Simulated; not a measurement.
**How far is this Zn2SnO from the hull?**

Level of theory: DFT PBE, scalar-relativistic, plane waves, PAW. All cells share a 420 eV cutoff and Γ-centred k meshes spaced at most about 0.3 Å⁻¹ (about 0.25 or finer for metals, 2π included). No spin polarisation.

Energies over the elements count from the elements' standard structures at the same level (O₂ as a molecule), with no fitted energy shifts. The references include grey tin.

Temperature and zero-point effects are left out.

The competitors are the elements and 14 reference phases of this chemical system (from databases or known types, among them Sn2O, Sn3O, Sn3O4, SnO, SnO2, Zn2Sn, Zn2SnO4, Zn3Sn), relaxed at the same level; other known phases may be missing.

The candidate was reached from: random cell.

```xyz
4
Lattice="4.2460 0.0000 0.0000 -2.1230 3.6772 0.0000 0.0000 0.0000 4.9670" Properties=species:S:1:pos:R:3 pbc="T T T"
Zn    0.0000    2.4514    2.4835
Zn    2.1230    1.2257    2.4835
Sn    0.0000    0.0000    0.0000
O     0.0000    0.0000    2.4835
```

Problem. Into what would it decompose?

Solution. Its formation energy is 0.079 eV/atom. The lowest competing mixture at this composition is this:

```
phase       space group   source  share of atoms  ΔE_f (eV/atom)
   Zn                 -  element          0.2500         -0.0039
   Sn                 -  element          0.2500           0.000
  ZnO  P6_3mc (No. 186)      COD          0.5000          -1.424
```

The lowest database cell of Zn (-0.0039) lies slightly below the reference, hence the non-zero entry.

The mixture lies at -0.713 eV/atom, and the candidate lies 0.79 eV/atom above it. The candidate matches no cell in the subsets of the Crystallography Open Database and the Materials Project at hand. The margin is far too high for a likely synthesis.
